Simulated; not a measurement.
**Na3Li3Cd2: course of a relaxation**

Level of theory: DFT PBEsol, scalar-relativistic, plane waves, PAW. Run with 420 eV cutoff, 8×8×6 k-mesh, Gaussian smearing of 0.10 eV, no spin polarisation.

What was changed: 3 of 6 Na sites taken by Li, cell and atoms relaxed.

Command:

```bash
dft run input.yaml --threads 1 --pin off --max-ram 2560MiB --backend cpu --events-out ev --progress --plain --runs-dir out
```

Input:

```yaml
crystal:
  lattice:
    - [3.5706064319, 3.5706064319, 0.0]
    - [-3.5706064319, 3.5706064319, 0.0]
    - [0.0, 0.0, 7.1412128638]
  atoms:
    - { symbol: Li, position: [0.5, 0.0, 0.25] }
    - { symbol: Li, position: [0.0, 0.5, 0.75] }
    - { symbol: Li, position: [0.5, 0.0, 0.75] }
    - { symbol: Na, position: [0.0, 0.5, 0.25] }
    - { symbol: Na, position: [0.0, 0.0, 0.5] }
    - { symbol: Na, position: [0.5, 0.5, 0.0] }
    - { symbol: Cd, position: [0.5, 0.5, 0.5] }
    - { symbol: Cd, position: [0.0, 0.0, 0.0] }
basis:
  ecutwfc: 420
kpoints:
  mp_grid: { grid: [8, 8, 6] }
hamiltonian:
  xc: pbesol
scf:
  occupations: { method: gaussian, width: 0.1 }
output:
  forces: true
  stress: true
  eigenvalues: true
relax:
  adjacent_minimum: "off"
  f_tol: 0.015
  max_steps: 60
  cell: { stress_tol: 0.15 }
```

F is the free energy. Steps run on the plane waves of an earlier cell, but the last one, and at times one on the way, on a freshly chosen basis, so a repeated geometry can differ a little in energy.

Steps:

```
step F − F(1) (eV) largest force component (eV/Å) V (Å³/atom) P (GPa)
   1         0.0000                           0.267       22.761     0.16
   2        -0.0517                           0.065       22.741     0.10
   3        -0.0560                           0.006       22.803     0.08
   4        -0.0563                           0.001       22.887     0.01
   5        -0.0564                           0.001       22.887     0.01
```

Relaxed structure:

```cif
data_structure
_symmetry_space_group_name_H-M 'P 1'
_symmetry_Int_Tables_number 1
_cell_length_a 5.0631
_cell_length_b 5.0631
_cell_length_c 7.1425
_cell_angle_alpha 90.000
_cell_angle_beta 90.000
_cell_angle_gamma 90.000
_cell_volume 183.10
loop_
_atom_site_label
_atom_site_type_symbol
_atom_site_fract_x
_atom_site_fract_y
_atom_site_fract_z
_atom_site_occupancy
Li1 Li 0.50000 0.00000 0.25000 1
Li2 Li 0.00000 0.50000 0.75000 1
Li3 Li 0.50000 0.00000 0.75000 1
Na1 Na 0.00000 0.50000 0.25000 1
Na2 Na 0.00000 0.00000 0.51222 1
Na3 Na 0.50000 0.50000 0.98778 1
Cd1 Cd 0.50000 0.50000 0.52265 1
Cd2 Cd 0.00000 0.00000 0.97735 1
```

Symmetry: P-4m2, No. 115, tetragonal system. The conventional cell has a = 5.063 Å, b = 5.063 Å, c = 7.143 Å, α = 90.00°, β = 90.00°, γ = 90.00°. Li (site symmetry -4m2) has 8 Na at 3.15 to 3.58 Å and 4 Cd at 3.19 Å and 2 Li at 3.57 Å as nearest neighbours. Li (site symmetry -4m2) has 4 Cd at 3.01 Å and 4 Na at 3.05 Å as nearest neighbours. Li (site symmetry -4m2) has 4 Cd at 3.01 Å and 4 Na at 3.05 Å as nearest neighbours. Around Na (site symmetry -4m2) lie 4 Na at 3.15 Å and 4 Cd at 3.19 Å and 6 Li at 3.57 to 3.58 Å. Na (site symmetry 2mm) has 6 Li at 3.05 to 3.15 Å and 2 Na at 3.15 Å and 1 Cd at 3.32 Å as nearest neighbours. Around Cd (site symmetry 2mm) lie 6 Li at 3.01 to 3.19 Å and 3 Na at 3.19 to 3.32 Å.

The run converged. It took 3.4 min on 1 thread of Arm Neoverse V2, with other jobs on the host, peak memory 0.64 GiB.